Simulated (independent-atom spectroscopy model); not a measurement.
Calculated for a thin film: kinematic factor at the mean atomic weight, Rutherford cross section in the laboratory frame with L'Ecuyer screening, area = atoms × cross section. Energy loss, isotope splitting and nuclear resonances are left out, resolution is ideal, and atoms about as light as the ion give no peak. Conditions: 1 MeV ⁴He ions, scattering angle 160°.

Question: Which composition gives this spectrum?

| energy (keV) | relative intensity |
| --- | --- |
| 371 | 4.3 |
| 837 | 26.8 |
| 919 | 100.0 |

In this model the signal per atom, relative to the largest, is 0.0107 for the peak at 371, 0.268 for the peak at 837, 1.00 for the peak at 919.

A. Sr₃W₂O₉
B. Sr₇W₄O₁₉
C. Sr₃WO₆
D. SrWO₄

Answer: D. Assignments: 371 O, 837 Sr, 919 W. Intensity over signal per atom gives O 4.3/0.0107 ≈ 400, Sr 26.8/0.268 ≈ 100, W 100.0/1.00 ≈ 100, in the ratio 4 : 1 : 1.
